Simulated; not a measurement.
An input:

Input:
```yaml
crystal:
  lattice:
    - [2.2090430196, 1.275391582, 10.7624898672]
    - [-2.2090430196, 1.275391582, 10.7624898672]
    - [0.0, -2.550783164, 10.7624898672]
  atoms:
    - { symbol: Bi, position: [0.603117576, 0.603117576, 0.603117576] }
    - { symbol: Bi, position: [0.396882424, 0.396882424, 0.396882424] }
    - { symbol: Te, position: [0.783095329, 0.783095329, 0.783095329] }
    - { symbol: Te, position: [0.216904671, 0.216904671, 0.216904671] }
    - { symbol: Te, position: [0.0, 0.0, 0.0] }
kpoints:
  mp_grid: { grid: [7, 7, 7] }
  band_path:
    path:
      - [[0.0, 0.0, 0.0], [0.5, 0.5, 0.5], [0.823971297, 0.176028703, 0.5]]  # Γ-T-H_2
      - [[0.5, -0.176028703, 0.176028703], [0.5, 0.0, 0.0], [0.0, 0.0, 0.0], [0.3380143515, -0.3380143515, 0.0]]  # H_0-L-Γ-S_0
      - [[0.6619856485, 0.0, 0.3380143515], [0.5, 0.0, 0.5], [0.0, 0.0, 0.0]]  # S_2-F-Γ
      - [VBM, CBM]
    npoints: 16
hamiltonian:
  xc: r2scan
  pseudopotentials: { kind: paw }
scf:
  n_extra_bands: 10
  convergence: { dr2_threshold: 0.0000000001 }
  occupations: { method: fixed }
checkpoint: { write: static.run }
output:
  forces: true
  stress: true
  eigenvalues: true
  cutoff_correction: 700 eV
  dos:
    e_range: [-15.0, 12.0]
    de: 0.05
    nscf_kmesh: { grid: [11, 11, 11] }
    projected: { site_lists: { cell: [Bi, Te] } }
```

How many symmetry operations and irreducible k-points will the run report?

12 operations, 44 of 343 k-points.

With a cutoff of 500 eV, how many plane waves at Γ?

4581.

It took very roughly 110 core-seconds on shared server cores.

Space group R-3m. The cell was relaxed with r²SCAN under the symmetry of its start. A crystal of weakly bound layers computed without a dispersion correction: the cell and the soft elastic constants depend strongly on that. Spin–orbit coupling is left out wherever it is not named.

Potentials: the later of the program's two PAW sets.

The program is a plane-wave DFT code.
